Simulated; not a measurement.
# All-electron runs on MnFe3

Structure: MnFe3 in a generated model structure, strained or displaced out of its symmetry, 4 atoms, 10.34 Å³ an atom.

```
Mn Fe
1.0
     3.52720   -0.05554   -0.04086
    -0.05554    3.47485    0.01818
    -0.04086    0.01818    3.37465
Mn Fe
1 3
Direct
  0.48154 0.87301 0.47411
  0.46565 0.42263 0.87153
  0.94363 0.87531 0.92888
  0.96618 0.35646 0.45333
```

DFT with all electrons, LAPW (development build of 0.2); PBE, scalar-relativistic, point nuclei, basis target 0.0025 meV an atom. Sampling: 2×2×2 (shift 0.5, 0.5, 0.5) k-points, Fermi–Dirac smearing of 0.15 eV. No spin polarisation. The k mesh is very coarse, so the numbers hold for this mesh alone. No moments are allowed, though the real material may carry them. Atoms are numbered as listed.

Q: Predict forces, stress and pressure.

A: 
Forces (eV/Å): Mn1 (-1.075, 1.404, -2.440); Fe2 (-0.307, -2.804, 3.056); Fe3 (1.536, 0.584, 1.010); Fe4 (-0.154, 0.816, -1.626).

Stress tensor (GPa, compression positive), pressure 12.18 GPa:
```
 12.75   9.21   6.76
  9.21  15.40 -10.05
  6.76 -10.05   8.38
```

Q: The same cell and mesh with Dirac core shells (Mn 2p; Fe 2p) and a basis target of 0.025 meV: how does the result move from the first run?

A: The pressure stays at 12.18 GPa, and the forces stay within 0.001 eV/Å.

Of two timed runs behind this (PBE single point; inputs of 4 atoms), the shorter took 63 s of wall time and the longer 99 s, on one thread (processor not recorded). Launch command: `dft run in.yaml --backend cpu --pin off --plain --threads 1 --events-out e.ndjson --runs-dir o`. The hosts were shared, so the times are rough.
